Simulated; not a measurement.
TiCu:
```cif
data_Cu2Ti2
_chemical_formula_sum 'Ti2 Cu2'
_space_group_name_H-M_alt 'P 1'
_space_group_IT_number 1
_cell_length_a 3.10114
_cell_length_b 3.10114
_cell_length_c 5.86555
_cell_angle_alpha 90.000
_cell_angle_beta 90.000
_cell_angle_gamma 90.000
loop_
_space_group_symop_operation_xyz
  'x, y, z'
loop_
_atom_site_label
_atom_site_type_symbol
_atom_site_fract_x
_atom_site_fract_y
_atom_site_fract_z
_atom_site_occupancy
Ti1 Ti 0.00000 0.50000 0.35417 1
Ti2 Ti 0.50000 0.00000 0.64583 1
Cu1 Cu 0.00000 0.50000 0.89064 1
Cu2 Cu 0.50000 0.00000 0.10936 1
```

Relaxed with r²SCAN.

Question: Which orbitals make up the states near the Fermi level in r²SCAN in a plane-wave PAW code?

Answer: Within 0.5 eV of the Fermi level: Ti 3d 68 %, outside the projected shells 19 %. Projections are on Löwdin-orthogonalised atomic valence shells; empty p or d shells of many metals are not among them.

Question: Tabulate the density of states.

Answer: States/eV per cell of 4 atoms, in 0.25 eV bins, energy from the Fermi level.

```csv
E (eV),total,Cu 3d,Ti 3d,Cu 4s
-7.85,0.37,0.00,0.00,0.24
-7.60,0.39,0.01,0.01,0.25
-7.35,0.41,0.01,0.01,0.26
-7.10,0.42,0.01,0.02,0.27
-6.85,0.43,0.02,0.02,0.28
-6.60,0.45,0.03,0.03,0.28
-6.35,0.48,0.04,0.03,0.29
-6.10,0.52,0.06,0.04,0.30
-5.85,0.66,0.09,0.05,0.33
-5.60,0.82,0.16,0.07,0.36
-5.35,1.07,0.30,0.10,0.40
-5.10,1.63,0.70,0.15,0.46
-4.85,3.27,2.03,0.26,0.56
-4.60,4.49,3.52,0.31,0.38
-4.35,7.60,6.22,0.56,0.18
-4.10,10.30,9.16,0.51,0.16
-3.85,10.95,9.65,0.78,0.14
-3.60,8.73,7.87,0.57,0.05
-3.35,7.35,6.39,0.55,0.06
-3.10,11.23,9.95,0.66,0.16
-2.85,10.63,9.89,0.37,0.11
-2.60,5.72,5.19,0.19,0.17
-2.35,2.59,1.63,0.36,0.25
-2.10,2.75,1.14,0.86,0.35
-1.85,2.27,0.74,0.88,0.35
-1.60,2.62,0.60,1.25,0.31
-1.35,3.96,0.68,2.21,0.33
-1.10,4.46,0.56,3.06,0.18
-0.85,5.24,0.42,4.16,0.23
-0.60,2.83,0.11,2.26,0.12
-0.35,2.79,0.13,1.93,0.14
-0.10,2.48,0.12,1.58,0.11
0.15,2.07,0.10,1.32,0.08
0.40,1.56,0.08,1.14,0.05
0.65,1.58,0.08,1.31,0.03
0.90,4.66,0.23,4.19,0.04
1.15,6.78,0.35,6.10,0.08
1.40,5.54,0.34,4.72,0.07
1.65,4.74,0.26,3.90,0.08
1.90,6.66,0.33,5.31,0.22
2.15,4.55,0.20,3.62,0.08
2.40,1.31,0.05,1.06,0.02
2.65,1.50,0.03,1.30,0.01
2.90,3.37,0.05,3.06,0.02
3.15,4.92,0.07,4.54,0.06
```

Space group P4/nmm. The workflow started from a Materials Project entry (that database holds measured and hypothetical structures alike); the Crystallography Open Database files this formula in space group No. 129, but the cells were not matched. Whether it is the stable phase at ambient conditions was not checked. Symmetry was held in the r²SCAN relaxation; its stability against distortions is not shown here. The run is not spin-polarised.

Potentials: the later of the program's two PAW sets.
